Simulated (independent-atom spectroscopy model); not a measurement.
# X-ray reflectivity of Co / HfN / Be / Si

Simulated: specular X-ray reflectivity by Parratt recursion with Névot-Croce roughness and Henke factors; no beam divergence or background; θ is the grazing angle of incidence, not 2θ. Photon energy 17479.3 eV; layers from the top.

```
layer  density (g/cm³)  thickness (nm)  roughness of its top (nm)
   Co             7.93            2.61                       0.11
  HfN            11.84            26.4                       0.87
   Be             1.62            5.66                       0.89
   Si             2.33       substrate                       0.36
```

(θ (°), log₁₀ R): (0.060, -0.01), (0.070, -0.02), (0.080, -0.02), (0.090, -0.02), (0.100, -0.03), (0.110, -0.03), (0.120, -0.03), (0.130, -0.04), (0.140, -0.05), (0.150, -0.05), (0.160, -0.06), (0.170, -0.08), (0.180, -0.10), (0.190, -0.13), (0.200, -0.20), (0.210, -0.39), (0.220, -0.75), (0.230, -0.75), (0.240, -0.99), (0.250, -1.57), (0.260, -1.40), (0.270, -1.24), (0.280, -1.42), (0.290, -1.97), (0.300, -2.33), (0.310, -1.87), (0.320, -1.74), (0.330, -1.89), (0.340, -2.33), (0.350, -2.97), (0.360, -2.55), (0.370, -2.24), (0.380, -2.21), (0.390, -2.40), (0.400, -2.86), (0.410, -3.39), (0.420, -2.87), (0.430, -2.56), (0.440, -2.50), (0.450, -2.66), (0.460, -3.09), (0.470, -3.62), (0.480, -3.13), (0.490, -2.79), (0.500, -2.71), (0.510, -2.83), (0.520, -3.17), (0.530, -3.64), (0.540, -3.36), (0.550, -3.02), (0.560, -2.91), (0.570, -2.99), (0.580, -3.23), (0.590, -3.55), (0.600, -3.52), (0.610, -3.28), (0.620, -3.16), (0.630, -3.18), (0.640, -3.31), (0.650, -3.50)

The reflectivity stays below one half from 0.21° on. Away from its ends the grid shows 7 minima deeper than 0.02 in log₁₀ R, and log₁₀ R is -3.5 at 0.65°.
